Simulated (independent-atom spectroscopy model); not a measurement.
X-ray reflectivity of IrO₂ / Si

Model calculation of the specular X-ray reflectivity by Parratt recursion with Névot-Croce roughness and Henke factors; no beam divergence or background; θ is the grazing angle of incidence, not 2θ. Photon energy 10000 eV; layers from the top.

| layer | density (g/cm³) | thickness (nm) | roughness of its top (nm) |
| --- | --- | --- | --- |
| IrO₂ | 11.39 | 17.4 | 0.2 |
| Si | 2.33 | substrate | 0.8 |

(θ (°), log₁₀ R): (0.100, -0.01), (0.150, -0.02), (0.200, -0.03), (0.250, -0.05), (0.300, -0.09), (0.350, -0.25), (0.400, -1.46), (0.450, -1.01), (0.500, -1.52), (0.550, -2.20), (0.600, -1.71), (0.650, -1.99), (0.700, -2.81), (0.750, -2.39), (0.800, -2.32), (0.850, -2.76), (0.900, -3.13), (0.950, -2.80), (1.000, -2.85), (1.050, -3.26), (1.100, -3.38), (1.150, -3.19), (1.200, -3.28), (1.250, -3.59), (1.300, -3.64), (1.350, -3.55), (1.400, -3.64), (1.450, -3.85), (1.500, -3.89), (1.550, -3.86), (1.600, -3.94), (1.650, -4.08), (1.700, -4.13), (1.750, -4.13), (1.800, -4.20), (1.850, -4.30), (1.900, -4.35), (1.950, -4.38), (2.000, -4.44), (2.050, -4.51)

The reflectivity stays below one half from 0.4° on. Away from its ends the grid shows 7 minima deeper than 0.02 in log₁₀ R, and log₁₀ R is -4.5 at 2.05°.
